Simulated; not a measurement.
An input:

Input:
```yaml
crystal:
  lattice:
    - [0.0, 2.5506564697, 2.5506564697]
    - [2.5506564697, 0.0, 2.5506564697]
    - [2.5506564697, 2.5506564697, 0.0]
  atoms:
    - { symbol: Ru, position: [0.0, 0.0, 0.0] }
    - { symbol: Mo, position: [0.5, 0.5, 0.5] }
kpoints:
  mp_grid: { grid: [14, 14, 14] }
basis: { xc_grid: 2 }
hamiltonian:
  xc: pbe
  pseudopotentials: { kind: paw }
scf:
  occupations: { method: gaussian, width: 0.1 }
relax:
  f_tol: 0.01
  max_steps: 60
  cell: { stress_tol: 0.015 }
output: { eigenvalues: true }
```

How many symmetry operations and irreducible k-points will the run report?

48 operations, 104 of 2744 k-points.

With a cutoff of 420 eV, how many plane waves at Γ?

645.

It took roughly 23 core-seconds on shared server cores.

Space group Fm-3m (rock salt). The start of the workflow was typed in or built on a structure type; neither database checked (COD, Materials Project) lists it. Whether it is the stable phase at ambient conditions was not checked. Symmetry was held in the PBE relaxation; its stability against distortions is not shown here. The run is not spin-polarised. Its formation energy is positive at this level, so the cell may be metastable or incomplete.

Potentials: the later of the program's two PAW sets.

The program is a plane-wave DFT code.
